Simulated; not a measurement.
## BaHPb3 and its competing phases

Method: DFT PBE, scalar-relativistic, plane waves, PAW. Settings: cutoff 420 eV, Γ-centred meshes spaced at most about 0.3 Å⁻¹, and about 0.25 Å⁻¹ or finer for metals (2π included), Gaussian smearing. No spin polarisation.

Energies over the elements count from the elements' standard structures at the same level (H₂ as a molecule), with no fitted energy shifts.

All energies are static (0 K, no zero-point motion). These runs have no spin–orbit coupling, which can matter for Pb. With hydrogen, zero-point motion can shift formation energies by some tens of meV/atom.

The competitors are the elements and 5 reference phases of this chemical system (from databases or known types: Ba2Pb, Ba3Pb5, BaH2, BaPb, BaPb3), relaxed at the same level; other known phases may be missing.

The candidate was reached from: SrNbO3 type (Pm-3m).

```xyz
5
Lattice="5.2005 0.0000 0.0000 0.0000 5.2005 0.0000 0.0000 0.0000 5.2005" Properties=species:S:1:pos:R:3 pbc="T T T"
Ba    2.6002    2.6002    2.6002
H     0.0000    0.0000    0.0000
Pb    0.0000    2.6002    0.0000
Pb    0.0000    0.0000    2.6002
Pb    2.6002    0.0000    0.0000
```

Task: Where does it stand against these competitors?

Result: Not stable. Its formation energy is -0.123 eV/atom. The lowest competing mixture at this composition is this:

| phase | space group | source | share of atoms | ΔE_f (eV/atom) |
| --- | --- | --- | --- | --- |
| Pb | - | element | 0.3000 | -0.0066 |
| BaH2 | Pnma (No. 62) | Materials Project | 0.3000 | -0.511 |
| BaPb3 | R-3m (No. 166) | Materials Project | 0.4000 | -0.385 |

The lowest database cell of Pb (-0.0066) lies slightly below the reference, hence the non-zero entry.

The mixture lies at -0.309 eV/atom, and the candidate lies 186 meV/atom above it. The candidate matches no cell in the subsets of the Crystallography Open Database and the Materials Project at hand. It is metastable at best. Whether it is a true minimum wasn't tested by phonons. It has the antiperovskite type.
